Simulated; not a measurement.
The elements of this relaxed trial crystal are hidden behind letters.

```
lattice vectors (Å)
   6.1477    0.0000    0.0000
   0.0000    6.1477    0.0000
   0.0000    0.0000    8.3404
fractional positions
X 0.5000 0.5000 0.0177
Z 0.2243 0.5000 0.6261
Z 0.7757 0.5000 0.6261
Z 0.5000 0.2243 0.6261
Z 0.5000 0.7757 0.6261
Z 0.5000 0.0000 0.4255
Z 0.0000 0.5000 0.4255
Z 0.5000 0.5000 0.4212
```

The calculation used DFT PBE, scalar-relativistic, plane waves, PAW. The final run on the 8-atom cell used 420 eV, a Γ-centred 6×6×6 mesh, 0.10 eV smearing and no spin polarisation.

```
Space group                              : P4mm (No. 99)
Conventional cell                        : a = 6.148 Å, c = 8.340 Å
Volume per atom                          : 39.40 Å³
Density                                  : 1.84 g/cm³
Formation energy                         : +0.25 eV/atom
Gap on the 6×6×6 mesh of the 8-atom cell : 0 eV (a metal)
```

Energies are uncorrected and count from the elements' standard states at the same level.

Question: X is an s-block element of period 6 and Z is a p-block element of period 3. Which elements are they?

Answer: X = Cs, Z = P, so the formula is CsP7. Density times volume gives a mean mass of 1.84 × 39.40/1.6605 = 43.7 u per atom, and this set has 43.7 u. Among the elements that the hints allow, noble gases aside, only these give it. Cs has 1 P at 3.37 Å and 4 P at 3.68 Å; P on a site of symmetry m has 1 P at 2.17 Å, 3 P at 2.40–2.41 Å, 1 P at 2.76 Å, 1 P at 3.39 Å and 1 Cs at 3.68 Å; P on a site of symmetry 2mm is surrounded by 2 P at 2.17 Å; 1 more site not described.

Symmetry constrained the relaxation, so the result can be a saddle point.

Wall times with 8 atoms in the input, where recorded: PBE single point, 16 s; PBE cell relaxation (2 runs), 4.6 to 5.5 min each. They ran on one thread of Arm Neoverse N1. Launch command: `dft run input.yaml --threads 1 --pin off --max-ram 2560MiB --backend cpu --events-out ev --progress --plain --runs-dir out`. Each time covers all that its run computed. The hosts were shared, and the program was a development build.
